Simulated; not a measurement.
Input:

Input:
```yaml
crystal:
  lattice:
    - [5.28558978, 0.0, 0.0]
    - [-2.64279489, 4.5774550235, 0.0]
    - [0.0, 0.0, 8.5840434974]
  atoms:
    - { symbol: Ba, position: [0.0, 0.0, 0.25] }
    - { symbol: Ba, position: [0.0, 0.0, 0.75] }
    - { symbol: Tl, position: [0.3333333333, 0.6666666667, 0.4538127315] }
    - { symbol: Tl, position: [0.6666666667, 0.3333333333, 0.5461872685] }
    - { symbol: Tl, position: [0.6666666667, 0.3333333333, 0.9538127315] }
    - { symbol: Tl, position: [0.3333333333, 0.6666666667, 0.0461872685] }
kpoints:
  mp_grid: { grid: [9, 9, 5] }
hamiltonian:
  xc: r2scan
  pseudopotentials: { kind: paw }
scf:
  occupations: { method: gaussian, width: 0.1 }
relax:
  f_tol: 0.01
  max_steps: 60
  cell: { stress_tol: 0.008 }
output: { eigenvalues: true }
```

Output (shortened):

```
Pseudopotential: Ba, paw, valence charge 10
Pseudopotential: Tl, paw, valence charge 13
Functional definition: r2SCAN
Crystal: 6 atoms, lattice volume = 207.687 Å³
Basis set: ecut = 500 eV, 5299 PW (Γ), exchange–correlation on 160×160×256 points (64 copies of the dense FFT grid, shifted against one another)
Bands: 44, of which v1, the nominal top of the filled ones, is band 36 counted from 1 (35 counted from 0)
Symmetry: 24 space group operations
Space group: P63/mmc (ITA 194), of the structure as read, at distance tolerance 5.9e-5 Å
k-points: 36 of 405
SCF 1 converged in 8 iterations: F = -57766.351036 eV  dr2 = 2.78e-8
relax step   1: F+E_penalty+E_count = -57766.35103591 eV  Δ(F+E_penalty+E_count) = +0.000e0 eV  max|allowed force component| = 1.644e-2 eV/Å  Δτ_max = 0.0000 Å  P = +0.020 GPa  Ω = 207.687 Å³  (8 SCF iters, dr2 threshold 1.00e-7 eV, accepted)
Crystal: 6 atoms, lattice volume = 207.752 Å³
SCF 2 converged in 10 iterations: F = -57766.351560 eV  dr2 = 7.01e-11
relax step   2: F+E_penalty+E_count = -57766.35156038 eV  Δ(F+E_penalty+E_count) = -5.245e-4 eV  max|allowed force component| = 7.012e-3 eV/Å  Δτ_max = 0.0059 Å  P = -0.026 GPa  Ω = 207.752 Å³  energy of the carried Pulay correction = -1.702e-6 eV  (10 SCF …
Crystal: 6 atoms, lattice volume = 207.624 Å³
SCF 3 converged in 6 iterations: F = -57766.351610 eV  dr2 = 1.07e-9
relax step   3: F+E_penalty+E_count = -57766.35161046 eV  Δ(F+E_penalty+E_count) = -5.008e-5 eV  max|allowed force component| = 3.069e-3 eV/Å  Δτ_max = 0.0010 Å  P = -0.010 GPa  Ω = 207.624 Å³  energy of the carried Pulay correction = +1.662e-6 eV  (6 SCF …
Crystal: 6 atoms, lattice volume = 207.533 Å³
SCF 4 converged in 6 iterations: F = -57766.351627 eV  dr2 = 3.06e-10
relax step   4: F+E_penalty+E_count = -57766.35162704 eV  Δ(F+E_penalty+E_count) = -1.658e-5 eV  max|allowed force component| = 5.196e-5 eV/Å  Δτ_max = 0.0008 Å  P =  0.000 GPa  Ω = 207.533 Å³  energy of the carried Pulay correction = +4.063e-6 eV  (6 SCF …
Crystal: 6 atoms, lattice volume = 207.533 Å³
SCF 5 converged in 5 iterations: F = -57766.351626 eV  dr2 = 9.21e-13
relax step   5: F+E_penalty+E_count = -57766.35162631 eV  Δ(F+E_penalty+E_count) = +7.229e-7 eV  max|allowed force component| = 4.483e-5 eV/Å  Δτ_max = 0.0000 Å  P =  0.000 GPa  Ω = 207.533 Å³  stress off target by 4.78e-4 GPa  SCF on the basis re-selected at …
SCF converged after 5 iterations
Stability not checked: this state was not tested for a lower state beside it, because too few of the mixer's solves of this state at the end of the SCF gave a …
Free energy (F): -57766.351626 eV
Harris-Foulkes:  -57766.351626 eV  (|F-HF|=2.91e-11)
Internal energy: -57766.346777 eV  (E = F + TS)
E sigma→0 (E₀):  -57766.349202 eV
Entropy (-TS):   -0.004849 eV (-0.808 meV/atom)
Fermi energy:    9.433653 eV
--- Per-component energies (eV) ---
  E_band       = -150.052401
  E_kinetic    = 1680.153943
  E_local      = -4678.167871  (includes V_loc(G=0)·N_el)
  E_nonlocal   = 1377.973665
  E_hartree    = 1763.971526
  E_xc         = -1186.002208
  E_vxc        = -920.744004  (∫ρ·V_xc dr)
  E_paw        = -51277.593006  (= ΣΔE_a)
  E_vpaw       = -1200.654137  (= ΣTr[D̂ρ^β])
  E_aug_tail   = 0.000068  (compensation charges beyond the density's cutoff)
  E_vtau       = 63.442875  (kinetic-family band-sum trace: ∫τ·v_τ [+ j·A + Jᵃ·Aᵃ] dr)
  E_ewald      = -5450.982770
  E_core_change = 4.299876  (= ΣΔE_core)
  E_smearing   = -0.004849  (= −TS)
  E_closure    = 0.000000  (closes the sum)
  Σ components = -57766.351626   (vs F -57766.351626, Δ=0.00e0)
--- Forces (eV/Å), atoms counted from 1 ---
  atom   1  Ba     0.00000000     0.00000000     0.00000000
  atom   2  Ba     0.00000000     0.00000000     0.00000000
  atom   3  Tl     0.00000000     0.00000000     0.00004483
  atom   4  Tl     0.00000000     0.00000000    -0.00004483
  atom   5  Tl     0.00000000     0.00000000     0.00004483
  atom   6  Tl     0.00000000     0.00000000    -0.00004483
  max |Σ_I F_I| component: 1.16e-17 eV/Å
--- Stress (GPa, compression-positive) ---
       -0.000335       0.000000       0.000000
        0.000000      -0.000335       0.000000
        0.000000       0.000000      -0.000478
  P = ⅓ Tr σ = -0.0004 GPa (-0.004 kbar)
--- Band table (eV; the first three rows and the last of 36) ---
  k-point 0: bands = ["-19.9710", "-19.9444", "-5.1740", "-4.8608", "-4.8608", "-4.8092", "-4.8092", "-4.6992", "-2.8006", "-2.8006", "-2.7774", "-2.7719", "-2.7719", "-2.7478", "-2.7478", "-2.7012", "-2.7012", "-2.5838", "-2.5249", "-2.3631", "-2.3631", …
  k-point 1: bands = ["-19.9685", "-19.9469", "-5.1325", "-4.8559", "-4.8559", "-4.8142", "-4.8142", "-4.7490", "-2.8022", "-2.8022", "-2.7642", "-2.7598", "-2.7598", "-2.7594", "-2.7594", "-2.7019", "-2.7019", "-2.6234", "-2.4824", "-2.3617", "-2.3617", …
  k-point 2: bands = ["-19.9618", "-19.9536", "-5.0204", "-4.8743", "-4.8430", "-4.8430", "-4.8271", "-4.8271", "-2.7972", "-2.7972", "-2.7813", "-2.7813", "-2.7350", "-2.7350", "-2.7286", "-2.7127", "-2.7127", "-2.6789", "-2.4198", "-2.3617", "-2.3488", …
  k-point 35: bands = ["-19.9575", "-19.9497", "-4.9786", "-4.8993", "-4.8993", "-4.8819", "-4.8819", "-4.8559", "-2.9541", "-2.9310", "-2.8191", "-2.8191", "-2.7565", "-2.7565", "-2.6498", "-2.6066", "-2.5681", "-2.5681", "-2.5371", "-2.5371", "-2.4498", …
--- Relaxed structure (4 steps of the walk, 4 accepted, 1 SCFs on fresh bases) ---
  F+E_penalty+E_count = -57766.35162631 eV   max|allowed force component| = 4.483e-5 eV/Å   (the final SCF, on the basis selected at the relaxed cell)
  cell:  # Å, volume = 207.5330 Å³
    - [5.294375330275181, 0.0, 0.0]
    - [-2.6471876651375905, 4.585063533187934, 0.0]
    - [0.0, 0.0, 8.549232321103624]
  atoms:
    - { symbol: Ba, position: [0.0, 0.0, 0.25] }
    - { symbol: Ba, position: [0.0, 0.0, 0.75] }
    - { symbol: Tl, position: [0.33333333333333337, 0.6666666666666667, 0.4542821620847541] }
    - { symbol: Tl, position: [0.6666666666666666, 0.33333333333333337, 0.545717837915246] }
    - { symbol: Tl, position: [0.6666666666666666, 0.33333333333333337, 0.954282162084754] }
    - { symbol: Tl, position: [0.33333333333333337, 0.6666666666666667, 0.04571783791524597] }
```

Cost: very roughly 3 core-minutes on shared cores.

Space group P6_3/mmc. The first step of the workflow began from a Materials Project structure, measured or hypothetical; the Crystallography Open Database copy checked does not list it. Whether it is the stable phase at ambient conditions was not checked. Symmetry was held in the r²SCAN relaxation; whether a distortion lowers the energy is not shown. Spin–orbit coupling is left out wherever it is not named.

Potentials: the later of the program's two PAW sets.

The program is a plane-wave DFT code.
